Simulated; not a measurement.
TaGe2:
```yaml
crystal:
  lattice:
    - [4.60869, 0.00000, 0.00000]
    - [-2.30435, 3.99125, 0.00000]
    - [0.00000, 0.00000, 2.69166]
  atoms:
    - { symbol: Ta, position: [0.00000, 0.00000, 0.00000] }
    - { symbol: Ge, position: [0.33333, 0.66667, 0.50000] }
    - { symbol: Ge, position: [0.66667, 0.33333, 0.50000] }
```

Relaxed with PBEsol. Special points in fractions of this cell's reciprocal vectors: Γ (0.000, 0.000, 0.000); M (0.500, 0.000, 0.000); K (0.333, 0.333, 0.000); A (0.000, 0.000, 0.500); L (0.500, 0.000, 0.500); H (0.333, 0.333, 0.500).

List the band energies nearest the Fermi level at these points for PBEsol (plane waves, PAW).

In eV from the Fermi level; about four levels below and three above (degenerate sets whole), none deeper than 8.9 eV; points with the same levels are listed once.

| k | below | above |
|---|---|---|
| Γ | -5.56 -5.56 -3.62 -0.79 -0.79 | 3.45 3.45 3.90 |
| M | -5.54 -5.20 -2.21 -1.47 | 2.14 2.74 2.90 |
| K | -7.75 -2.87 -1.89 -1.89 | 3.01 3.01 3.09 |
| A | -1.09 -1.09 -0.48 -0.48 | 5.55 6.94 6.94 |
| L | -6.46 -5.07 -4.80 -4.72 | 0.13 0.25 0.62 |
| H | -3.15 -0.91 -0.59 -0.59 | 1.61 1.61 5.60 5.60 |

Space group P6/mmm. A made-up cell: these elements were put on the sites of a structure type; neither database checked (COD, Materials Project) lists it. COD files the formula under space group No. 180. Its standing as an ambient phase is unchecked. Symmetry was held in the PBEsol relaxation. At this level the phase is dynamically unstable (imaginary phonons). No spin polarisation was allowed. Scalar-relativistic: spin–orbit coupling is off unless named, which matters more the heavier the elements.

Potentials: the earlier of the program's two PAW sets. The files were generated under PBE; for other functionals the program regenerates the frozen cores, and for LDA and PBEsol the local potential too.
